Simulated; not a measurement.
**Sr$_{2}$ZnIO$_{6}$: input and output**

Input file of the program:

```yaml
crystal:
  lattice:
    - [0.0, 6.024432, 0.0]
    - [6.024432, 0.0, 0.0]
    - [3.012216, 3.012216, -4.322613]
  atoms:
    - { symbol: I, position: [0.5, 0.5, 0.0] }
    - { symbol: O, position: [0.257, 0.257, 0.486] }
    - { symbol: O, position: [0.743, 0.743, 0.514] }
    - { symbol: O, position: [0.2238, 0.2934, 0.0] }
    - { symbol: O, position: [0.2934, 0.7762, 0.0] }
    - { symbol: O, position: [0.7762, 0.7066, 0.0] }
    - { symbol: O, position: [0.7066, 0.2238, 0.0] }
    - { symbol: Sr, position: [0.75, 0.25, 0.5] }
    - { symbol: Sr, position: [0.25, 0.75, 0.5] }
    - { symbol: Zn, position: [0.0, 0.0, 0.0] }
  symmetry: { tolerance: 0.0003 }
kpoints:
  mp_grid: { grid: [6, 6, 6], shift: [0, 0, 0] }
  band_path:
    path:
      - [0.0, 0.0, 0.0]
      - [0.5, 0.5, 0.5]
      - [0.5, 0.5, 0.75]
      - [0.5, 0.0, 0.5]
      - [0.0, 0.0, 0.0]
      - [0.0, 0.0, 0.5]
      - [0.25719953, 0.0, 0.62859977]
      - [0.74280047, 0.0, 0.37140023]
      - [0.0, 0.0, 0.0]
      - [0.5, 0.5, 0.5]
      - [0.74280047, 0.25719953, 0.5]
    npoints: 6
magnetization:
  spin_polarized: false
scf:
  occupations: { method: fermi_dirac }
  lower_state_search: "off"
  max_iter: 200
hamiltonian:
  pseudopotentials: { kind: paw }
  xc: r2scan
basis:
  ecutwfc: 500
  fft_grid_basis: typed
output:
  forces: true
  stress: true
  eigenvalues: true
  populations: true
  elf: true
  write_potential: true
  volumetric_format: npy
  dos:
    e_range: [-12, 8]
    de: 0.05
    projected: { site_lists: { I: [I], O: [O], Sr: [Sr], Zn: [Zn] } }
checkpoint:
  read: saved_state
```

The saved state is an earlier solution for the same cell, perhaps on another mesh. 

Parts of the output:

```
SCF iter   1: F=-21376.2722 eV  Δρ=9.96e-4  dr2=5.58e-4  dr2_τ=1.11e-3
SCF iter   2: F=-21376.2726 eV  Δρ=2.90e-4  dr2=8.62e-5  dr2_τ=2.09e-5
SCF iter   3: F=-21376.2726 eV  Δρ=8.59e-5  dr2=6.74e-6  dr2_τ=1.02e-6
SCF iter   4: F=-21376.2726 eV  Δρ=4.76e-5  dr2=2.21e-6  dr2_τ=1.61e-7
SCF iter   5: F=-21376.2726 eV  Δρ=1.50e-5  dr2=1.88e-7  dr2_τ=2.32e-8
SCF iter   6: F=-21376.2726 eV  Δρ=5.53e-6  dr2=2.70e-8  dr2_τ=7.01e-9
Free energy (F): -21376.2726 eV
Harris-Foulkes:  -21376.2726 eV  (|F-HF|=6.38e-9)
Internal energy: -21376.2194 eV  (E = F + TS)
E sigma→0 (E₀):  -21376.2460 eV
Entropy (-TS):   -0.0532 eV (-5.316 meV/atom)
Fermi energy:    7.8351 eV
--- Per-component energies (eV) ---
  E_band       = -614.1561
  E_kinetic    = 1846.1115
  E_local      = -7099.8795  (includes V_loc(G=0)·N_el)
  E_nonlocal   = 1216.0169
  E_hartree    = 2835.1767
  E_xc         = -1006.7210
  E_vxc        = -1177.7465  (∫ρ·V_xc dr)
  E_paw        = -13078.5896  (= ΣΔE_a)
  E_vpaw       = -1141.4367  (= ΣTr[D̂ρ^β])
  E_aug_tail   = 0.0061  (compensation charges beyond the density's cutoff)
  E_vtau       = 72.4221  (kinetic-family band-sum trace: ∫τ·v_τ [+ j·A + Jᵃ·Aᵃ] dr)
  E_ewald      = -6087.7472
  E_core_change = -0.5933  (= ΣΔE_core)
  E_smearing   = -0.0532  (= −TS)
--- Forces (eV/Å), atoms counted from 1 ---
  atom   1  I      0.0000     0.0000     0.0000
  atom   2  O      0.0000     0.0000     0.7026
  atom   3  O      0.0000     0.0000    -0.7026
  atom   4  O      0.4093     0.3532     0.0000
  atom   5  O     -0.3532     0.4093     0.0000
  atom   6  O     -0.4093    -0.3532     0.0000
  atom   7  O      0.3532    -0.4093     0.0000
  atom   8  Sr     0.0000     0.0000     0.0000
  atom   9  Sr     0.0000     0.0000     0.0000
  atom  10  Zn     0.0000     0.0000     0.0000
--- Stress (GPa, compression-positive) ---
      -16.6420       0.0000       0.0000
        0.0000     -16.6420       0.0000
        0.0000       0.0000     -17.8896
  P = ⅓ Tr σ = -17.0579 GPa (-170.579 kbar)
--- Löwdin populations: 10 sites ---
  site symbol       q [e]
     0      I     14.4877
     1      O      7.0771
     2      O      7.0771
     3      O      7.0703
     4      O      7.0703
     5      O      7.0703
     6      O      7.0703
     7     Sr      8.3100
     8     Sr      8.3100
     9     Zn     10.5301
  spilling = 0.0109 (of n_electrons = 85.0000)
```

Absolute energies hang on the potentials; compare differences alone.

Origin: a known structure type with other elements, at an estimated volume, so it need not be a known compound. Caveats: odd electron count without spin polarisation, so a magnetic state may lie lower; atoms or cell far from equilibrium.

Run time: the run behind this (10 atoms in its input) took 38 s on one thread (processor not recorded). The program was a development build.
